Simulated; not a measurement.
One crystal and one scan (scan of one atom of the cell) at two levels, r2SCAN (plane waves to 500 eV, PAW, scalar-relativistic) and PBEsol (plane waves to 420 eV, PAW, scalar-relativistic), each from its own relaxed cell and on its own mesh. The cell shown is that of r2SCAN.

HgSe (zinc blende)

```xyz
2
Lattice="0.0000 3.0917 3.0917 3.0917 0.0000 3.0917 3.0917 3.0917 0.0000" Properties=species:S:1:pos:R:3 pbc="T T T"
Se     1.5459     1.5459     1.5459
Hg     0.0000     0.0000     0.0000
```

Scan: atom 2 (Hg, nearest neighbour Se at 2.678 Å; its periodic images, 4.4 Å or more away, move with it) is displaced along Cartesian x, direction (1.000, 0.000, 0.000) in Cartesian axes, by s. The other atoms stay.

The energy includes the smearing's −TS. HgSe was relaxed with its symmetry unable to fall. Spin-orbit coupling is left out, though Hg is heavy. With partly filled bands, energies and forces of such displacements shift with the k mesh and the smearing. Percentages come from the unrounded values.

Results of r2SCAN:

| Quantity | Result |
|---|---|
| Lattice constant a (Å) | 6.183 |
| Force constant k = d²E/ds² at s = 0 (finite differences) (eV/Å²) | 2.79 |
| Zone-centre optical wavenumber from k (cm⁻¹) | 116 |
| Shape of the curve | a single well with its minimum at or next to zero displacement |

Problem. Estimate the PBEsol values.

Solution. 
```
quantity                                                          PBEsol  r2SCAN − PBEsol
----------------------------------------------------------------  ------  ---------------
Lattice constant a (Å)                                             6.133  +0.050 (+0.8 %)
Force constant k = d²E/ds² at s = 0 (finite differences) (eV/Å²)    3.18    -0.39 (-12 %)
Zone-centre optical wavenumber from k (cm⁻¹)                         124        -8 (-6 %)
```

r2SCAN gives the higher value for: lattice constant a. r2SCAN gives the lower value for: force constant k = d²E/ds² at s = 0; zone-centre optical wavenumber from k. (r2SCAN) At this level the bands of HgSe touch or barely overlap. (PBEsol) At this level the bands of HgSe touch or barely overlap. Both give the same shape of the curve: a single well with its minimum at or next to zero displacement.

(For displaced atoms, the force is minus the slope of the energy, and its curvature is a force constant, which sets phonon frequencies.)
